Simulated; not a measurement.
Data:

OsN2:
```cif
data_N4Os2
_chemical_formula_sum 'Os2 N4'
_space_group_name_H-M_alt 'Pnnm'
_space_group_IT_number 58
_space_group_name_Hall '-P 2 2n'
_cell_length_a 4.10810
_cell_length_b 4.89969
_cell_length_c 2.66227
_cell_angle_alpha 90.000
_cell_angle_beta 90.000
_cell_angle_gamma 90.000
loop_
_atom_site_label
_atom_site_type_symbol
_atom_site_symmetry_multiplicity
_atom_site_Wyckoff_symbol
_atom_site_fract_x
_atom_site_fract_y
_atom_site_fract_z
_atom_site_occupancy
Os1 Os 2 a 0.00000 0.00000 0.00000 1
N1 N 4 g 0.12730 0.40347 0.00000 1
```

This is the PBEsol-relaxed structure.

Problem. All from the unnamed program at the PBEsol level (PAW), unless another level is named. Predict the electronic character.

Solution. metallic (no gap).

Problem. What about the formation energy from the elements (no fitted shifts)?

Solution. 0.34 eV/atom.

Problem. Give the density of states at the Fermi level.

Solution. 0.23 states/eV per atom (mean over ±0.08 eV).

Problem. Give the gap with spin–orbit coupling.

Solution. none (metallic).

The first step of the workflow began from a Materials Project structure, measured or hypothetical; the Crystallography Open Database copy checked does not list it. Whether it is the stable phase at ambient conditions was not checked. Symmetry was held in the PBEsol relaxation; its stability against distortions is not shown here. The run is not spin-polarised. Its formation energy is positive at this level, so the cell may be metastable or incomplete. The references are the lowest solids computed at this level, not always the standard phases (solids in place of the gases). Spin–orbit coupling is left out wherever it is not named.

Potentials: the later of the program's two PAW sets.
